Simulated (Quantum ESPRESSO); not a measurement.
RbBH4, space group F-43m (No. 216):

```yaml
crystal:
  lattice:
    - [0.00000, 3.45324, 3.45324]
    - [3.45324, 0.00000, 3.45324]
    - [3.45324, 3.45324, 0.00000]
  atoms:
    - { symbol: Rb, position: [0.00000, 0.00000, 0.00000] }
    - { symbol: B, position: [0.50000, 0.50000, 0.50000] }
    - { symbol: H, position: [0.60242, 0.60242, 0.60242] }
    - { symbol: H, position: [0.19274, 0.60242, 0.60242] }
    - { symbol: H, position: [0.60242, 0.60242, 0.19274] }
    - { symbol: H, position: [0.60242, 0.19274, 0.60242] }
```
The cell comes from the Materials Project (a computed structure). It is RbBH4 in F-43m; whether this form has been observed was not checked. Stability against distortions was not tested.

```json
[
 {"site": "Rb", "Wyckoff letter": "a", "site symmetry": "-43m"},
 {"site": "B", "Wyckoff letter": "b", "site symmetry": "-43m"},
 {"site": "H", "Wyckoff letter": "e", "site symmetry": "3m"}
]
```

Cores are frozen. Against all-electron runs on small test molecules, this scheme's |Vzz| missed by −3 to +1 % on H.

Question: Where does symmetry force the field gradient to vanish or to be axial, and what does PBE PAW (JTH datasets; density from pw.x of a modified build of Quantum ESPRESSO, gradients reconstructed from it by a script) give?

Answer: 
```json
[
 {"site": "Rb", "by symmetry": "vanishes (cubic site)", "Vzz (a.u.)": "0", "η_Q": "–"},
 {"site": "B", "by symmetry": "vanishes (cubic site)", "Vzz (a.u.)": "0", "η_Q": "–"},
 {"site": "H", "by symmetry": "axial, η = 0 (an axis of order 3 or more)", "Vzz (a.u.)": "0.181", "η_Q": "0.00"}
]
```
